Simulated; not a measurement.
An input:

Input:
```yaml
crystal:
  lattice:
    - [0.0, 1.91995681, 1.91995681]
    - [1.91995681, 0.0, 1.91995681]
    - [1.91995681, 1.91995681, 0.0]
  atoms:
    - { symbol: Pd, position: [0.0, 0.0, 0.0] }
kpoints:
  mp_grid: { grid: [18, 18, 18] }
basis: { xc_grid: 2 }
hamiltonian:
  xc: lda
  pseudopotentials: { paw: { folder: ./paw }, kind: paw }
scf:
  occupations: { method: gaussian, width: 0.1 }
relax:
  f_tol: 0.01
  max_steps: 60
  cell: { stress_tol: 0.015 }
output: { eigenvalues: true }
```

How many symmetry operations and irreducible k-points will the run report?

48 operations, 195 of 5832 k-points.

With a cutoff of 420 eV, how many plane waves at Γ?

283.

It took very roughly 10 core-seconds on shared server cores.

Space group Fm-3m (fcc (Cu type)). The LDA relaxation kept the symmetry of its start. No spin polarisation was allowed.

Potentials: the earlier of the program's two PAW sets. The files were generated under PBE; for other functionals the program regenerates the frozen cores, and for LDA and PBEsol the local potential too.

The program is a plane-wave DFT code.
